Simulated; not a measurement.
LiCl, settings compared

The command:

```bash
dft run input.yaml --threads 1 --pin off --max-ram 2560MiB --backend cpu --events-out ev --progress --plain --runs-dir out
```

Input:

```yaml
crystal:
  lattice:
    - [0.0, 2.663496, 2.663496]
    - [2.663496, 0.0, 2.663496]
    - [2.663496, 2.663496, 0.0]
  atoms:
    - { symbol: Cl, position: [0.5, 0.5, 0.5] }
    - { symbol: Li, position: [0.0, 0.0, 0.0] }
  symmetry: { tolerance: 0.0003 }
kpoints:
  mp_grid: { grid: [6, 6, 6], shift: [0, 0, 0] }
magnetization:
  spin_polarized: false
scf:
  occupations: { method: cold, width: 0.0811 }
hamiltonian:
  pseudopotentials: { kind: paw }
  xc: r2scan
basis:
  ecutwfc: 500
output:
  forces: true
  stress: true
  eigenvalues: true
relax:
  max_steps: 40
  cell: {}
```

Origin of the cell: a known structure type with other elements, at an estimated volume, so it need not be a known compound.

Output of this run (shortened):

```
Pseudopotentials: kind: paw
Pseudopotential: Cl, paw, valence charge 7, recommended cutoff 500 eV (meta_gga), Cl.paw
Pseudopotential: Li, paw, valence charge 3, recommended cutoff 500 eV (meta_gga), Li.paw
Functional definition: r2SCAN
  exchange = r2scan_x(k0 = k0, k1 = k1, a1 = a1)
  correlation = r2scan_c
Crystal: 2 atoms, lattice volume = 37.791 Å³
Basis set: ecut = 500 eV, 941 PW (Γ), exchange–correlation on 120×120×120 points (64 copies of the dense FFT grid, shifted against one another)
Bands: 9, of which v1, the nominal top of the filled ones, is band 5 counted from 1 (4 counted from 0)
Symmetry: 48 space group operations
Space group: Fm-3m (ITA 225), of the structure as read, at distance tolerance 1.0e-3 Å
[… 6 lines left out …]
Initial density: superposition of atomic densities (neutral atoms: chi_scale 0, normalization atom), corrected by the library's trained network
Functional: x = r2scan, c = r2scan; τ floored in thin density (d = 2e-4 eV/Å³)
SCF iter   1: F=—  HF=-1292.725465 eV  Δρ=4.21e-3  dr2=3.32e-3  dr2_τ=1.45e-3
SCF iter   2: F=—  HF=-1292.742906 eV  S|Δr|=    0.00e0  Δρ=1.91e-3  dr2=6.61e-4  dr2_τ=2.79e-5
SCF iter   3: F=—  HF=-1292.743046 eV  S|Δr|=    0.00e0  Δρ=3.11e-4  dr2=2.08e-5  dr2_τ=5.80e-6
SCF iter   4: F=—  HF=-1292.743045 eV  S|Δr|=    0.00e0  Δρ=2.24e-5  dr2=6.78e-8  dr2_τ=2.52e-8
SCF iter   5: F=-1292.743045 eV  HF=-1292.743045 eV  S|Δr|=    0.00e0  Δρ=6.13e-6  dr2=7.91e-9  dr2_τ=1.61e-9
relax step   1: F+E_penalty+E_count = -1292.743045 eV  Δ(F+E_penalty+E_count) = +0.000e0 eV  max|allowed force component| = 0.0 eV/Å  Δτ_max = 0.0000 Å  P = -3.274 GPa  Ω = 37.791 Å³  (5 SCF […]
relax step   2: F+E_penalty+E_count = -1292.790820 eV  Δ(F+E_penalty+E_count) = -4.777e-2 eV  max|allowed force component| = 0.0 eV/Å  Δτ_max = 0.0000 Å  P = -0.859 GPa  Ω = 34.295 Å³  energy […]
relax step   3: F+E_penalty+E_count = -1292.793178 eV  Δ(F+E_penalty+E_count) = -2.358e-3 eV  max|allowed force component| = 0.0 eV/Å  Δτ_max = 0.0000 Å  P = +0.219 GPa  Ω = 33.203 Å³  energy […]
relax step   4: F+E_penalty+E_count = -1292.793305 eV  Δ(F+E_penalty+E_count) = -1.270e-4 eV  max|allowed force component| = 0.0 eV/Å  Δτ_max = 0.0000 Å  P = +0.005 GPa  Ω = 33.405 Å³  energy […]
relax step   5: F+E_penalty+E_count = -1292.793037 eV  Δ(F+E_penalty+E_count) = +2.681e-4 eV  max|allowed force component| = 0.0 eV/Å  Δτ_max = 0.0000 Å  P = +0.005 GPa  Ω = 33.405 Å³  stress off target by 5.17e-3 GPa […]
SCF 5 converged in 5 iterations: F = -1292.793037 eV  dr2 = 3.28e-12
basis re-selected at this cell: Δ(F+E_penalty+E_count) = +2.681e-4 eV, ΔP = -0.000 GPa vs the last step (what re-selecting the basis moved, of the pressure what is left beyond the Pulay corre […]
SCF converged after 5 iterations
Stability not checked: this state was not tested for a lower state beside it, because cold or Methfessel-Paxton smearing, or corrected tetrahedra, fill the levels in a way that the test cannot read (fill_not_monotonic; […]
Free energy (F): -1292.793037 eV
Harris-Foulkes:  -1292.793037 eV  (|F-HF|=1.82e-12)
Internal energy: -1292.793037 eV  (E = F + TS)
E sigma→0 (E₀):  -1292.793037 eV
Fermi energy:    5.116847 eV
--- Per-component energies (eV) ---
  E_band       = -109.990872
  E_kinetic    = 183.677066
  E_local      = -322.445125  (includes V_loc(G=0)·N_el)
  E_nonlocal   = -4.964167
  E_hartree    = 94.013315
  E_xc         = -115.520723
  E_vxc        = -150.936289  (∫ρ·V_xc dr)
  E_paw        = -688.458795  (= ΣΔE_a)
  E_vpaw       = -11.380828  (= ΣTr[D̂ρ^β])
  E_aug_tail   = -0.000078  (compensation charges beyond the density's cutoff)
  E_vtau       = 8.031913  (kinetic-family band-sum trace: ∫τ·v_τ [+ j·A + Jᵃ·Aᵃ] dr)
  E_ewald      = -438.958123
  E_core_change = -0.136407  (= ΣΔE_core)
  E_smearing   = -0.000000  (= −TS)
  Σ components = -1292.793037   (vs F -1292.793037, Δ=0.00e0)
--- Forces (eV/Å), atoms counted from 1 ---
  atom   1  Cl     0.000000    -0.000000    -0.000000
  atom   2  Li    -0.000000     0.000000     0.000000
  max |Σ_I F_I| component: 0.0 eV/Å
--- Stress (GPa, compression-positive) ---
        0.005171      -0.000000      -0.000000
       -0.000000       0.005171       0.000000
       -0.000000       0.000000       0.005171
  P = ⅓ Tr σ = 0.0052 GPa (0.052 kbar)
--- Relaxed structure (4 steps of the walk, 4 accepted, 1 SCFs on fresh bases) ---
  F+E_penalty+E_count = -1292.793037 eV   max|allowed force component| = 0.0 eV/Å   (the final SCF, on the basis selected at the relaxed cell)
  cell:  # Å, volume = 33.4047 Å³
    - [0.0, 2.556187, 2.556187]
    - [2.556187, 0.0, 2.556187]
    - [2.556187, 2.556187, 0.0]
  atoms:
    - { symbol: Cl, position: [0.500000, 0.500000, 0.500000] }
    - { symbol: Li, position: [0.0, 0.0, 0.0] }
```

The same input was run again with these changes:

1. `hamiltonian.xc` r2scan → rpbe; `scf.occupations.method` cold → methfessel_paxton; `scf.occupations.width` 0.0811 → 0.01
2. `relax.f_tol` default → 0.001; `relax.max_displacement` default → 0.5; `scf.occupations.method` cold → gaussian; `scf.occupations.width` 0.0811 → 0.1
3. `scf.occupations.method` cold → methfessel_paxton; `scf.occupations.width` 0.0811 → 0.005
4. `scf.convergence.dr2_threshold` default → 0.0001; `basis.ecutrho_ratio` default → 4

| run | end | SCF iterations | volume (Å³/atom) | max force component (eV/Å) | moment (μB) | ΔE(σ→0) (meV/atom) |
| --- | --- | --- | --- | --- | --- | --- |
| base | converged | 22 | 16.70 | 0.000 | – | 0 |
| 1 | converged | 18 | 18.18 | 0.000 | – | – |
| 2 | converged | 23 | 16.71 | 0.000 | – | 0.00 |
| 3 | converged | 22 | 16.70 | 0.000 | – | 0.00 |
| 4 | converged | 16 | 16.70 | 0.000 | – | 0.00 |

Energies are compared only where functional, datasets, charge and starting cell are the same.

Caveats of the base run: the relaxation held the start's symmetry, so the end may be a saddle point.

Run 4: the SCF threshold is loose for forces.

The base run took 7.4 s on 1 thread of Arm Neoverse V1, on a shared host, peak memory 0.39 GiB, from the program's own first density.
